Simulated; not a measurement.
Unnamed-code input:

Unnamed-code input:
```yaml
crystal:
  lattice:
    - [3.0649483806, 0.0, 0.0]
    - [-1.5324741903, 2.6543231589, 0.0]
    - [0.0, 0.0, 3.5227175426]
  atoms:
    - { symbol: Mg, position: [0.0, 0.0, 0.0] }
    - { symbol: B, position: [0.3333333333, 0.6666666667, 0.5] }
    - { symbol: B, position: [0.6666666667, 0.3333333333, 0.5] }
kpoints:
  mp_grid: { grid: [15, 15, 12] }
  band_path:
    path:
      - [[0.0, 0.0, 0.0], [0.5, 0.0, 0.0], [0.3333333333, 0.3333333333, 0.0], [0.0, 0.0, 0.0], [0.0, 0.0, 0.5], [0.5, 0.0, 0.5], [0.3333333333, 0.3333333333, 0.5], [0.0, 0.0, 0.5]]  # Γ-M-K-Γ-A-L-H-A
      - [[0.5, 0.0, 0.5], [0.5, 0.0, 0.0]]  # L-M
      - [[0.3333333333, 0.3333333333, 0.5], [0.3333333333, 0.3333333333, 0.0]]  # H-K
    npoints: 12
hamiltonian:
  xc: r2scan
  pseudopotentials: { kind: paw }
scf:
  n_extra_bands: 8
  convergence: { dr2_threshold: 0.0000000001 }
  occupations: { method: gaussian, width: 0.05 }
checkpoint: { write: metal.run }
output:
  forces: true
  stress: true
  eigenvalues: true
  cutoff_correction: 700 eV
  dos:
    e_range: [-15.0, 12.0]
    de: 0.05
    nscf_kmesh: { grid: [23, 23, 18] }
    projected: { site_lists: { cell: [B, Mg] } }
```

Output (shortened):

```
Pseudopotentials: kind: paw
Pseudopotential: Mg, paw, valence charge 10
Pseudopotential: B, paw, valence charge 3
Functional definition: r2SCAN
Crystal: 3 atoms, lattice volume = 28.659 Å³
Basis set: ecut = 500 eV, 745 PW (Γ), exchange–correlation on 96×96×108 points (64 copies of the dense FFT grid, shifted against one another)
Bands: 16, of which v1, the nominal top of the filled ones, is band 8 counted from 1 (7 counted from 0)
Symmetry: 24 space group operations
Space group: P6/mmm (ITA 191), of the structure as read, at distance tolerance 3.1e-5 Å
k-points: 189 of 2700
PAW frozen core: Mg, regenerated for the run's functional
PAW frozen core: B, regenerated for the run's functional
Initial wavefunctions: pseudopotential atomic-orbital guess
Eigensolver: davidson
Functional: x = r2scan, c = r2scan; τ floored in thin density (d = 2e-4 eV/Å³)
SCF iter   1: F=—  HF=-2239.995865 eV  |F-HF|=—  |Δ(HF+E_count)|=         —  Δρ=7.21e-3  dr2=4.98e-3  dr2_τ=2.27e-1  ethr=1.77e-3  ⟨swp⟩=5.3  Hψ=15833  notcnv=0  defer=132
all-band conjugate gradients solve this SCF's bands
preconditioner: auto → none
SCF iter   2: F=—  HF=-2240.060427 eV  |F-HF|=—  |Δ(HF+E_count)|=   6.46e-2  Δρ=4.01e-3  dr2=2.67e-3  dr2_τ=5.19e-5  ethr=3.11e-5  ⟨swp⟩=2.0  Hψ=7120  notcnv=0  defer=440
SCF iter   3: F=—  HF=-2240.061275 eV  |F-HF|=—  |Δ(HF+E_count)|=   8.48e-4  Δρ=1.16e-3  dr2=2.70e-4  dr2_τ=9.90e-6  ethr=1.67e-5  ⟨swp⟩=2.4  Hψ=4100  notcnv=0  defer=440
SCF iter   4: F=—  HF=-2240.061292 eV  |F-HF|=—  |Δ(HF+E_count)|=   1.67e-5  Δρ=2.29e-4  dr2=1.17e-5  dr2_τ=1.02e-6  ethr=1.69e-6  ⟨swp⟩=2.2  Hψ=3171  notcnv=0  defer=440
SCF iter   5: F=—  HF=-2240.061296 eV  |F-HF|=—  |Δ(HF+E_count)|=   4.56e-6  Δρ=3.69e-5  dr2=2.00e-7  dr2_τ=1.58e-8  ethr=7.29e-8  ⟨swp⟩=2.3  Hψ=3207  notcnv=0  defer=440
SCF iter   6: F=—  HF=-2240.061298 eV  |F-HF|=—  |Δ(HF+E_count)|=   1.03e-6  Δρ=5.79e-6  dr2=1.79e-8  dr2_τ=1.81e-10  ethr=1.25e-9  ⟨swp⟩=2.4  Hψ=3647  notcnv=0  defer=440
SCF iter   7: F=—  HF=-2240.061298 eV  |F-HF|=—  |Δ(HF+E_count)|=   1.11e-8  Δρ=1.53e-6  dr2=7.33e-10  dr2_τ=6.89e-12  ethr=1.12e-10  ⟨swp⟩=2.0  Hψ=3322  notcnv=0  defer=440
SCF iter   8: F=-2240.061298 eV  HF=-2240.061298 eV  |F-HF|=1.36e-12  |Δ(HF+E_count)|=   1.70e-9  Δρ=3.23e-7  dr2=5.95e-11  dr2_τ=5.18e-13  ethr=1.00e-12  ⟨swp⟩=9.2  Hψ=13139  notcnv=0
SCF 1 converged in 8 iterations: F = -2240.061298 eV  dr2 = 5.95e-11
NSCF: frozen V_eff on 111 k-points
NSCF: frozen V_eff on 560 k-points
SCF converged after 8 iterations
Free energy (F): -2240.061298 eV
Harris-Foulkes:  -2240.061298 eV  (|F-HF|=1.36e-12)
Internal energy: -2240.060592 eV  (E = F + TS)
E sigma→0 (E₀):  -2240.060945 eV
Entropy (-TS):   -0.000706 eV (-0.235 meV/atom)
Estimated correction to a cutoff of 700 eV: -0.002230 eV
Fermi energy:    9.385003 eV
--- Per-component energies (eV) ---
  E_band       = -308.309217
  E_kinetic    = 173.816984
  E_local      = -1516.085625  (includes V_loc(G=0)·N_el)
  E_nonlocal   = 117.951542
  E_hartree    = 540.285888
  E_xc         = -90.898287
  E_vxc        = -123.108121  (∫ρ·V_xc dr)
  E_paw        = -455.839861  (= ΣΔE_a)
  E_vpaw       = -47.926884  (= ΣTr[D̂ρ^β])
  E_aug_tail   = -0.000005  (compensation charges beyond the density's cutoff)
  E_vtau       = 6.471159  (kinetic-family band-sum trace: ∫τ·v_τ [+ j·A + Jᵃ·Aᵃ] dr)
  E_ewald      = -1009.228135
  E_core_change = -0.063092  (= ΣΔE_core)
  E_smearing   = -0.000706  (= −TS)
  E_closure    = 0.000000  (closes the sum)
  Σ components = -2240.061298   (vs F -2240.061298, Δ=0.00e0)
  [band-id]    e_kinetic+e_local+e_nonlocal+2·e_hartree+e_vxc+e_vpaw+e_augmentation_tail+e_vtau = -308.309175   (vs E_band -308.309217, Δ=4.19e-5)
--- Forces (eV/Å), atoms counted from 1 ---
  atom   1  Mg     0.00000000     0.00000000     0.00000000
  atom   2  B      0.00000000     0.00000000     0.00000000
  atom   3  B      0.00000000     0.00000000     0.00000000
  max |Σ_I F_I| component: 5.55e-17 eV/Å
--- Stress (GPa, compression-positive) ---
        0.002145       0.000000       0.000000
        0.000000       0.002145       0.000000
        0.000000       0.000000       0.001758
  P = ⅓ Tr σ = 0.0020 GPa (0.020 kbar)
  The stress holds the Pulay correction. Without it, at fixed plane waves, as pw.x and ABINIT print it: P = -0.0288 GPa
  The stress includes an estimate of the error left by incomplete SCF convergence (largest component 0.0002 GPa).
--- Band table (eV; the first three rows and the last of 189) ---
  k-point 0: bands = ["-68.8229", "-33.9236", "-33.9236", "-33.9046", "-3.9244", "6.1610", "9.8126", "9.8126", "11.2981", "16.1400", "16.1400", "18.0976", "20.3360", "23.4246", "26.6904", "26.6904"]
  k-point 1: bands = ["-68.8228", "-33.9235", "-33.9235", "-33.9051", "-3.8626", "5.6721", "9.8369", "9.8369", "11.9408", "16.1581", "16.1581", "18.0988", "20.3137", "23.4842", "26.0133", "26.0133"]
  k-point 2: bands = ["-68.8228", "-33.9234", "-33.9234", "-33.9065", "-3.6828", "4.6346", "9.9044", "9.9044", "13.4396", "16.2086", "16.2086", "18.1022", "20.2537", "23.6564", "24.8343", "24.8343"]
  k-point 188: bands = ["-68.8186", "-33.9522", "-33.9522", "-33.9038", "2.4579", "2.4579", "3.8940", "7.2923", "7.2923", "13.6299", "22.0965", "22.1974", "22.1974", "24.5900", "24.5900", "30.4474"]
  band table: 16 of 16 bands, residual norms ≤ 1.0e-3 eV
```

Cost: roughly 30 core-seconds on shared cores.

The cell was relaxed with r²SCAN under the symmetry of its start; of distortions, only those at the zone centre were tested.

Potentials: the later of the program's two PAW sets.

The unnamed code is a plane-wave DFT program.
